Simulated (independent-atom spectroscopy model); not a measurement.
## X-ray reflectivity of Sc / BaTiO₃ / CoSi₂ / ZnSe / Si

Simulated: specular X-ray reflectivity by Parratt recursion with Névot-Croce roughness and Henke factors; no beam divergence or background; θ is the grazing angle of incidence, not 2θ. Photon energy 8047.8 eV; layers from the top.

```
 layer  density (g/cm³)  thickness (nm)  roughness of its top (nm)
    Sc             2.86            17.5                       0.73
BaTiO₃             5.95            13.4                       0.71
 CoSi₂             4.61            2.16                       0.72
  ZnSe             4.52            5.22                       0.34
    Si             2.33       substrate                       0.23
```

(θ (°), log₁₀ R): (0.080, -0.02), (0.110, -0.03), (0.140, -0.05), (0.170, -0.06), (0.200, -0.09), (0.230, -0.15), (0.260, -0.30), (0.290, -0.93), (0.320, -0.67), (0.350, -0.69), (0.380, -1.13), (0.410, -1.77), (0.440, -3.13), (0.470, -2.57), (0.500, -2.42), (0.530, -2.32), (0.560, -1.99), (0.590, -1.99), (0.620, -2.43), (0.650, -3.70), (0.680, -3.20), (0.710, -3.30), (0.740, -3.81), (0.770, -2.90), (0.800, -2.68), (0.830, -2.91), (0.860, -3.66), (0.890, -4.79), (0.920, -4.40), (0.950, -5.08), (0.980, -3.68), (1.010, -3.37), (1.040, -3.52), (1.070, -4.13), (1.100, -4.39), (1.130, -4.13), (1.160, -4.50), (1.190, -4.55), (1.220, -3.99), (1.250, -3.94), (1.280, -4.36), (1.310, -5.02), (1.340, -4.51), (1.370, -4.52), (1.400, -5.06), (1.430, -4.93), (1.460, -4.65), (1.490, -4.98), (1.520, -5.89), (1.550, -4.78), (1.580, -4.55), (1.610, -4.76), (1.640, -5.15), (1.670, -4.99), (1.700, -4.99), (1.730, -5.55), (1.760, -5.57), (1.790, -4.95), (1.820, -4.88), (1.850, -5.17)

The reflectivity stays below one half from 0.29° on. Away from its ends the grid shows 13 minima deeper than 0.02 in log₁₀ R, and log₁₀ R is -5.2 at 1.85°. Above the critical angle this step would barely resolve the fastest fringes.
